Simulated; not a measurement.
A starting guess for SiGeC$_{2}$:

```
CELL_PARAMETERS angstrom
      3.15370     0.00000     0.00000
      0.00000     3.15370     0.00000
      0.00000     0.00000     4.46000
ATOMIC_POSITIONS crystal
  Si 0.00000 0.00000 0.00000
  C  0.50000 0.00000 0.25000
  Ge 0.50000 0.50000 0.50000
  C  0.00000 0.50000 0.75000
```

### Question
What pressure and largest force component does plane-wave PAW PBE find here?

### Answer
4.9 GPa and 1.77 eV/Å.

### Question
Cell and atoms are relaxed under the start's symmetry. What changes?

### Answer
The volume grows by 2.1 % and the energy changes by -32 meV/atom; space group P-4m2. Structure at the end of this first relaxation, on a coarse k-mesh:
```
CELL_PARAMETERS angstrom
      3.17785     0.00000     0.00000
      0.00000     3.17785     0.00000
      0.00000     0.00000     4.48673
ATOMIC_POSITIONS crystal
  Si 0.00000 0.00000 0.00000
  C  0.50000 0.00000 0.23548
  Ge 0.50000 0.50000 0.50000
  C  0.00000 0.50000 0.76452
```

The start of the workflow was typed in or built on a structure type; neither database checked (COD, Materials Project) lists it. Whether it is the stable phase at ambient conditions was not checked. Symmetry was held in the PBE relaxation; its stability against distortions is not shown here.

Potentials: the earlier of the program's two PAW sets.
